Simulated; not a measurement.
Input file for the program:

Input:
```yaml
crystal:
  lattice:
    - [3.6105276873, 0.0, 0.0]
    - [-1.8052638437, 3.1268086983, 0.0]
    - [0.0, 0.0, 45.0]
  periodic: [true, true, false]
  atoms:
    - { symbol: P, position: [0.3333333333, 0.6666666667, 0.3942998129] }
    - { symbol: Si, position: [0.6666666667, 0.3333333333, 0.415711431] }
    - { symbol: P, position: [0.6666666667, 0.3333333333, 0.4650440493] }
    - { symbol: Zr, position: [0.0, 0.0, 0.5] }
    - { symbol: P, position: [0.3333333333, 0.6666666667, 0.5349559507] }
    - { symbol: Si, position: [0.3333333333, 0.6666666667, 0.584288569] }
    - { symbol: P, position: [0.6666666667, 0.3333333333, 0.6057001871] }
kpoints:
  mp_grid: { grid: [24, 24, 1] }
basis: { xc_grid: 2 }
hamiltonian:
  xc: pbe
  pseudopotentials: { kind: paw }
scf:
  occupations: { method: gaussian, width: 0.05 }
relax:
  f_tol: 0.002
  max_steps: 80
  cell: { stress_2d_tol: 0.01 }
output:
  eigenvalues: true
```

Output (shortened):

```
Pseudopotential: P, paw, valence charge 5
Pseudopotential: Si, paw, valence charge 4
Pseudopotential: Zr, paw, valence charge 12
Functional definition: PBE
Crystal: 7 atoms, lattice volume = 508.024 Å³
Basis set: ecut = 420 eV, 9787 PW (Γ), exchange–correlation on 50×50×640 points (8 copies of the dense FFT grid, shifted against one another)
Bands: 27, of which v1, the nominal top of the filled ones, is band 20 counted from 1 (19 counted from 0)
Symmetry: 12 space group operations
Space group: P-3m1 (ITA 164), of the structure as read, at distance tolerance 8.0e-5 Å
k-points: 61 of 576
SCF iter   1: F=—  HF=-8481.108327 eV  |F-HF|=—  |Δ(HF+E_count)|=         —  Δρ=2.57e-3  dr2=2.72e-1  ethr=1.77e-3  ⟨swp⟩=15.4  Hψ=15162  notcnv=0  defer=13
preconditioner: auto → LDOS
SCF iter   2: F=—  HF=-8481.087999 eV  |F-HF|=—  |Δ(HF+E_count)|=   2.03e-2  Δρ=1.42e-3  dr2=2.91e-2  ethr=6.80e-4  ⟨swp⟩=3.6  Hψ=3054  notcnv=0  defer=121
SCF iter   3: F=—  HF=-8481.083814 eV  |F-HF|=—  |Δ(HF+E_count)|=   4.18e-3  Δρ=4.50e-4  dr2=8.71e-3  ethr=7.26e-5  ⟨swp⟩=3.2  Hψ=3521  notcnv=0  defer=124
SCF iter   4: F=—  HF=-8481.082860 eV  |F-HF|=—  |Δ(HF+E_count)|=   9.54e-4  Δρ=1.60e-4  dr2=6.04e-4  ethr=2.18e-5  ⟨swp⟩=3.0  Hψ=2657  notcnv=0  defer=124
SCF iter   5: F=—  HF=-8481.082818 eV  |F-HF|=—  |Δ(HF+E_count)|=   4.21e-5  Δρ=4.72e-5  dr2=1.78e-5  ethr=1.51e-6  ⟨swp⟩=2.9  Hψ=2747  notcnv=0  defer=124
SCF iter   6: F=—  HF=-8481.082853 eV  |F-HF|=—  |Δ(HF+E_count)|=   3.54e-5  Δρ=1.12e-5  dr2=8.21e-7  ethr=4.44e-8  ⟨swp⟩=2.8  Hψ=3277  notcnv=0  defer=124
iter 7 did not close the SCF: its close was put off until two iterations running show no level that it waits for move by more than its bar …
SCF iter   7: F=-8481.082854 eV  HF=-8481.082854 eV  |F-HF|=1.07e-7  |Δ(HF+E_count)|=   7.40e-7  Δρ=3.03e-6  dr2=6.06e-8  ethr=2.50e-10  ⟨swp⟩=18.9  Hψ=12607  notcnv=0
iter 8 did not close the SCF: its close was put off until two iterations running show no level that it waits for move by more than its bar …
SCF iter   8: F=-8481.082854 eV  HF=-8481.082854 eV  |F-HF|=1.24e-8  |Δ(HF+E_count)|=   1.22e-7  Δρ=8.26e-7  dr2=3.85e-9  ethr=1.51e-10  ⟨swp⟩=3.2  Hψ=6571  notcnv=0
SCF iter   9: F=-8481.082854 eV  HF=-8481.082854 eV  |F-HF|=2.53e-9  |Δ(HF+E_count)|=   1.12e-8  Δρ=1.89e-7  dr2=1.88e-10  ethr=9.62e-12  ⟨swp⟩=3.2  Hψ=6333  notcnv=0
SCF 1 converged in 9 iterations: F = -8481.082854 eV  dr2 = 1.88e-10
relax step   1: F+E_penalty+E_count = -8481.08285385 eV  Δ(F+E_penalty+E_count) = +0.000e0 eV  max|allowed force component| = 2.457e-2 eV/Å  Δτ_max = 0.0000 Å  P = +0.085 N/m  Ω = 508.024 Å³  fix = [c, alpha, beta]  reactions: c +0.000 N/m  (9 SCF iters, dr2 …
Crystal: 7 atoms, lattice volume = 508.355 Å³
Basis set: ecut = 420 eV, 9799 PW (Γ), exchange–correlation on 50×50×640 points (8 copies of the dense FFT grid, shifted against one another)
iter 1 solved again at ethr=1.60e-7 eV; its pass at ethr=3.10e-3 eV (dr2=6.40e-5 eV) is discarded
SCF iter   1: F=—  HF=-8481.082877 eV  |F-HF|=—  |Δ(HF+E_count)|=         —  Δρ=7.42e-5  dr2=6.27e-5  ethr=1.60e-7  ⟨swp⟩=4.1  Hψ=13351  notcnv=0
preconditioner: auto → LDOS
SCF iter   2: F=—  HF=-8481.082847 eV  |F-HF|=—  |Δ(HF+E_count)|=   3.02e-5  Δρ=2.41e-5  dr2=7.27e-6  ethr=1.57e-7  ⟨swp⟩=2.1  Hψ=2265  notcnv=0
SCF iter   3: F=—  HF=-8481.082898 eV  |F-HF|=—  |Δ(HF+E_count)|=   5.13e-5  Δρ=8.29e-6  dr2=1.70e-6  ethr=1.82e-8  ⟨swp⟩=3.0  Hψ=3090  notcnv=0
SCF iter   4: F=—  HF=-8481.082898 eV  |F-HF|=—  |Δ(HF+E_count)|=   1.76e-7  Δρ=2.83e-6  dr2=2.29e-7  ethr=4.24e-9  ⟨swp⟩=2.7  Hψ=2778  notcnv=0
SCF iter   5: F=-8481.082898 eV  HF=-8481.082898 eV  |F-HF|=1.46e-8  |Δ(HF+E_count)|=   7.78e-9  Δρ=1.06e-6  dr2=8.98e-9  ethr=9.43e-11  ⟨swp⟩=10.0  Hψ=10000  notcnv=0
SCF 2 converged in 5 iterations: F = -8481.082898 eV  dr2 = 8.98e-9
relax step   2: F+E_penalty+E_count = -8481.08289810 eV  Δ(F+E_penalty+E_count) = -4.425e-5 eV  max|allowed force component| = 4.967e-3 eV/Å  Δτ_max = 0.0022 Å  P = +0.056 N/m  Ω = 508.355 Å³  energy of the carried Pulay correction = -1.122e-5 eV  fix = [c, …
Crystal: 7 atoms, lattice volume = 508.442 Å³
iter 1 solved again at ethr=3.34e-8 eV; its pass at ethr=3.10e-3 eV (dr2=1.34e-5 eV) is discarded
SCF iter   1: F=—  HF=-8481.082885 eV  |F-HF|=—  |Δ(HF+E_count)|=         —  Δρ=5.26e-5  dr2=1.51e-5  ethr=3.34e-8  ⟨swp⟩=3.4  Hψ=13265  notcnv=0
preconditioner: auto → LDOS
SCF iter   2: F=—  HF=-8481.082853 eV  |F-HF|=—  |Δ(HF+E_count)|=   3.15e-5  Δρ=1.67e-5  dr2=8.33e-6  ethr=3.34e-8  ⟨swp⟩=2.4  Hψ=2614  notcnv=0
SCF iter   3: F=—  HF=-8481.082856 eV  |F-HF|=—  |Δ(HF+E_count)|=   2.83e-6  Δρ=8.96e-6  dr2=2.34e-6  ethr=2.08e-8  ⟨swp⟩=2.9  Hψ=2979  notcnv=0
SCF iter   4: F=—  HF=-8481.082910 eV  |F-HF|=—  |Δ(HF+E_count)|=   5.38e-5  Δρ=3.31e-6  dr2=3.53e-7  ethr=5.84e-9  ⟨swp⟩=2.4  Hψ=2292  notcnv=0
SCF iter   5: F=—  HF=-8481.082910 eV  |F-HF|=—  |Δ(HF+E_count)|=   1.10e-8  Δρ=5.39e-7  dr2=5.89e-9  ethr=8.84e-10  ⟨swp⟩=2.5  Hψ=2527  notcnv=0
SCF iter   6: F=-8481.082910 eV  HF=-8481.082910 eV  |F-HF|=5.20e-10  |Δ(HF+E_count)|=   7.88e-9  Δρ=2.48e-7  dr2=1.75e-9  ethr=5.15e-12  ⟨swp⟩=9.2  Hψ=9912  notcnv=0
SCF 3 converged in 6 iterations: F = -8481.082910 eV  dr2 = 1.75e-9
relax step   3: F+E_penalty+E_count = -8481.08290976 eV  Δ(F+E_penalty+E_count) = -1.166e-5 eV  max|allowed force component| = 1.530e-3 eV/Å  Δτ_max = 0.0017 Å  P = +0.009 N/m  Ω = 508.442 Å³  energy of the carried Pulay correction = -1.416e-5 eV  fix = [c, …
Crystal: 7 atoms, lattice volume = 508.442 Å³
iter 1 solved again at ethr=2.10e-7 eV; its pass at ethr=3.10e-3 eV (dr2=8.40e-5 eV) is discarded
SCF iter   1: F=—  HF=-8481.082884 eV  |F-HF|=—  |Δ(HF+E_count)|=         —  Δρ=1.57e-6  dr2=9.31e-9  ethr=2.10e-7  ⟨swp⟩=5.7  Hψ=22813  notcnv=0
preconditioner: auto → LDOS
SCF iter   2: F=—  HF=-8481.082923 eV  |F-HF|=—  |Δ(HF+E_count)|=   3.94e-5  Δρ=1.16e-6  dr2=1.44e-8  ethr=2.33e-11  ⟨swp⟩=5.9  Hψ=6615  notcnv=0
SCF iter   3: F=—  HF=-8481.082923 eV  |F-HF|=—  |Δ(HF+E_count)|=   2.84e-9  Δρ=5.67e-7  dr2=2.79e-9  ethr=2.33e-11  ⟨swp⟩=2.0  Hψ=2303  notcnv=0
SCF iter   4: F=—  HF=-8481.082923 eV  |F-HF|=—  |Δ(HF+E_count)|=   4.75e-7  Δρ=4.52e-7  dr2=1.54e-9  ethr=6.98e-12  ⟨swp⟩=2.2  Hψ=2330  notcnv=0
SCF iter   5: F=—  HF=-8481.082923 eV  |F-HF|=—  |Δ(HF+E_count)|=   3.49e-7  Δρ=6.24e-8  dr2=2.21e-11  ethr=3.86e-12  ⟨swp⟩=2.8  Hψ=2757  notcnv=0
SCF iter   6: F=—  HF=-8481.082923 eV  |F-HF|=—  |Δ(HF+E_count)|=   1.13e-7  Δρ=3.54e-8  dr2=1.13e-11  ethr=5.52e-14 (applied; sched 1.00e-12)  ⟨swp⟩=3.9  Hψ=4349  notcnv=0
SCF iter   7: F=—  HF=-8481.082923 eV  |F-HF|=—  |Δ(HF+E_count)|=   9.95e-9  Δρ=3.58e-8  dr2=1.09e-11  ethr=2.83e-14 (applied; sched 1.00e-12)  ⟨swp⟩=1.8  Hψ=2012  notcnv=0
SCF iter   8: F=-8481.082923 eV  HF=-8481.082923 eV  |F-HF|=2.00e-11  |Δ(HF+E_count)|=   3.21e-9  Δρ=2.95e-9  dr2=7.82e-14  ethr=1.00e-12  ⟨swp⟩=8.3  Hψ=10948  notcnv=0
SCF 4 converged in 8 iterations: F = -8481.082923 eV  dr2 = 7.82e-14
relax step   4: F+E_penalty+E_count = -8481.08292318 eV  Δ(F+E_penalty+E_count) = -1.342e-5 eV  max|allowed force component| = 1.533e-3 eV/Å  Δτ_max = 0.0000 Å  P = +0.009 N/m  Ω = 508.442 Å³  fix = [c, alpha, beta]  reactions: c +0.000 N/m  stress off target …
basis re-selected at this cell: Δ(F+E_penalty+E_count) = -1.342e-5 eV, ΔP = +0.000 N/m vs the last step
the relaxation is at rest under the 12 symmetry operations that the run kept from its start: a minimum is not shown …
SCF converged after 8 iterations
Free energy (F): -8481.082923 eV
Harris-Foulkes:  -8481.082923 eV  (|F-HF|=2.00e-11)
Internal energy: -8481.079692 eV  (E = F + TS)
E sigma→0 (E₀):  -8481.081307 eV
Entropy (-TS):   -0.003232 eV (-0.462 meV/atom)
Fermi energy:    -5.073975 eV
--- Per-component energies (eV) ---
  E_band       = -633.052709
  E_kinetic    = 695.618091
  E_local      = -100099.904843  (includes V_loc(G=0)·N_el)
  E_nonlocal   = 265.290349
  E_hartree    = 49574.444108
  E_xc         = -518.430880
  E_vxc        = -527.941950  (∫ρ·V_xc dr)
  E_paw        = -6256.572370  (= ΣΔE_a)
  E_vpaw       = -115.002660  (= ΣTr[D̂ρ^β])
  E_aug_tail   = 0.000050  (compensation charges beyond the density's cutoff)
  E_ewald      = 47858.475803
  E_smearing   = -0.003232  (= −TS)
  E_closure    =  0.000000  (closes the sum)
  Σ components = -8481.082923   (vs F -8481.082923, Δ=0.00e0)
  [band-id]    e_kinetic+e_local+e_nonlocal+2·e_hartree+e_vxc+e_vpaw+e_augmentation_tail = -633.052746   (vs E_band -633.052709, Δ=-3.73e-5)
--- Forces (eV/Å), atoms counted from 1 ---
  atom   1  P      0.00000000     0.00000000     0.00069504
  atom   2  Si     0.00000000     0.00000000     0.00054900
  atom   3  P      0.00000000     0.00000000    -0.00153298
  atom   4  Zr     0.00000000     0.00000000     0.00000000
  atom   5  P      0.00000000     0.00000000     0.00153298
  atom   6  Si     0.00000000     0.00000000    -0.00054900
  atom   7  P      0.00000000     0.00000000    -0.00069504
  max |Σ_I F_I| component: 1.85e-17 eV/Å
--- 2D stress c σ (N/m, compression-positive) ---
        0.008982       0.000000       0.000000
        0.000000       0.008982       0.000000
        0.000000       0.000000       0.000000
  P = ½ c Tr σ = 0.0090 N/m
--- Band table (eV; the first three rows and the last of 61) ---
  k-point 0: bands = ["-53.8182", "-31.8721", "-31.8166", "-31.8166", "-18.4412", "-18.4038", "-16.2861", "-15.4141", "-11.5945", "-10.1928", "-7.8803", "-7.1272", "-7.1272", "-6.7699", "-6.7699", "-6.6145", "-6.6145", "-6.4993", "-4.6845", "-4.2940", …
  k-point 1: bands = ["-53.8178", "-31.8710", "-31.8218", "-31.8178", "-18.4194", "-18.3823", "-16.2654", "-15.4074", "-11.5765", "-10.1991", "-7.8651", "-7.2214", "-7.1323", "-6.9629", "-6.8147", "-6.8024", "-6.6402", "-6.4243", "-4.7755", "-4.4060", …
  k-point 2: bands = ["-53.8166", "-31.8680", "-31.8370", "-31.8211", "-18.3541", "-18.3181", "-16.2042", "-15.3877", "-11.5247", "-10.2206", "-7.8300", "-7.5452", "-7.4273", "-7.1621", "-7.0697", "-6.9385", "-6.6950", "-6.3620", "-5.1370", "-4.6249", …
  k-point 60: bands = ["-53.7917", "-32.0213", "-32.0213", "-31.8027", "-15.4844", "-15.4844", "-15.4141", "-15.4141", "-12.9273", "-12.9273", "-10.5999", "-10.5667", "-8.9624", "-8.9624", "-8.6089", "-8.6089", "-8.1903", "-6.8824", "-6.7557", "-6.7557", …
--- Relaxed structure (3 steps of the walk, 3 accepted, 1 SCFs on fresh bases) ---
  F+E_penalty+E_count = -8481.08292318 eV   max|allowed force component| = 1.533e-3 eV/Å   (the final SCF, on the basis selected at the relaxed cell)
  cell:  # Å, volume = 508.4422 Å³
    - [3.612012341652646, 2.887943505731764e-11, -2.3542304254300743e-129]
    - [-1.8060061708513333, 3.128094446639669, -1.054777416530342e-129]
    - [-2.934207360202311e-128, -3.2120662953215065e-128, 45.0]
  atoms:
    - { symbol: P, position: [0.3333333333333333, 0.6666666666666666, 0.39428530234521253] }
    - { symbol: Si, position: [0.6666666666666666, 0.3333333333333333, 0.4157082793967241] }
    - { symbol: P, position: [0.6666666666666666, 0.3333333333333333, 0.4650786090411829] }
    - { symbol: Zr, position: [0.0, 0.0, 0.5] }
    - { symbol: P, position: [0.3333333333333333, 0.6666666666666666, 0.5349213909588171] }
    - { symbol: Si, position: [0.3333333333333333, 0.6666666666666666, 0.5842917206032759] }
    - { symbol: P, position: [0.6666666666666666, 0.3333333333333333, 0.6057146976547875] }
```

Cost: roughly 5 core-minutes on shared cores.

The layer was typed in or built on a layer type; whether it exists free-standing was not checked. The cell was relaxed with PBE under the symmetry of its start; whether a distortion lowers the energy is not shown. No spin polarisation was allowed. Spin–orbit coupling is left out wherever it is not named.

Potentials: the later of the program's two PAW sets.

The program is a plane-wave DFT code.
